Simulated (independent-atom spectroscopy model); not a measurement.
Calculated thin-foil intensities (RBEB ionisation, xraylib yields and rates) for an ideal detector. Only a fixed set of main lines is modelled (Kα, Kβ; from Sc Lℓ, Lη, Lα, Lβ1-4,6,15, Lγ1-3; from Gd Mα and Mβ, which are rough), and Siegbahn partners within 80 eV are merged at their weighted mean. Lines under 0.5 % are left out. Conditions: 80 keV beam, spectrum up to 20 keV.

Q: Which composition gives this spectrum?

```tsv
energy (keV)	relative intensity
0.277	12.5
0.392	28.3
0.525	32.4
1.522	100.0
1.570	25.8
6.545	2.2
7.411	49.9
7.580	0.55
8.313	4.0
8.402	20.5
8.456	0.52
8.537	5.3
8.757	8.5
9.780	3.6
10.121	2.3
```

In this model the signal per atom, relative to the largest, is 0.249 for the peak at 0.277, 0.283 for the peak at 0.392, 0.324 for the peak at 0.525, 1.00 for the peak at 1.522.

A. Yb₂CN₂O₂
B. Yb₂CN₃O₄
C. Yb₂CN₃O₂
D. Yb₂C₃N₄O

A: A. Assignments: 0.277 C Kα1,2, 0.392 N Kα1,2, 0.525 O Kα1,2, 1.522 Yb Mα1,2, 1.570 Yb Mβ, 6.545 Yb Lℓ, 7.411 Yb Lα1,2, 7.580 Yb Lη, 8.313 Yb Lβ4, 8.402 Yb Lβ1, 8.456 Yb Lβ6, 8.537 Yb Lβ3, 8.757 Yb Lβ2,15, 9.780 Yb Lγ1, 10.121 Yb Lγ2,3. Intensity over signal per atom gives C 12.5/0.249 ≈ 50, N 28.3/0.283 ≈ 100, O 32.4/0.324 ≈ 100, Yb 100.0/1.00 ≈ 100, in the ratio 1 : 2 : 2 : 2.
